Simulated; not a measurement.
Starting cell, CaTiO₃ (cubic perovskite):

```
CaTiO3
1.0
    3.88239     0.00000     0.00000
    0.00000     3.88239     0.00000
    0.00000     0.00000     3.88239
Ca Ti O
1 1 3
Direct
  0.00000   0.00000   0.00000
  0.50000   0.50000   0.50000
  0.00000   0.50000   0.50000
  0.50000   0.50000   0.00000
  0.50000   0.00000   0.50000
```

In this cell atom 5 (O, nearest neighbour Ti at 1.941 Å; its periodic images, 3.9 Å or more away, move with it) is moved by s along Cartesian [111], unit vector (0.577, 0.577, 0.577); all other atoms and the cell stay fixed.

These are PBE (plane waves to 420 eV, PAW, scalar-relativistic) values and carry that method's errors. k mesh 7×7×7 (Γ-centred), Fermi-Dirac smearing 0.05 eV. The energy includes the smearing's −TS. Stress and pressure are positive under compression. CaTiO3 is run without spin polarisation. CaTiO3 was relaxed with its symmetry unable to fall. The PAW data are the program's earlier set. This is a high-temperature form of CaTiO3. The zero of ΔE is the undisplaced structure.

**Question.** Give the computed ΔE (eV/cell) and P (GPa) at s (Å) = -0.390, -0.234, 0.078, 0.156, 0.234.

**Answer.** 
```tsv
s (Å)	ΔE (eV/cell)	P (GPa)
-0.390	0.520	4.70
-0.234	0.178	1.72
0.078	0.019	0.20
0.156	0.078	0.77
0.234	0.178	1.72
```

(For displaced atoms, the force is minus the slope of the energy, and its curvature is a force constant, which sets phonon frequencies.)
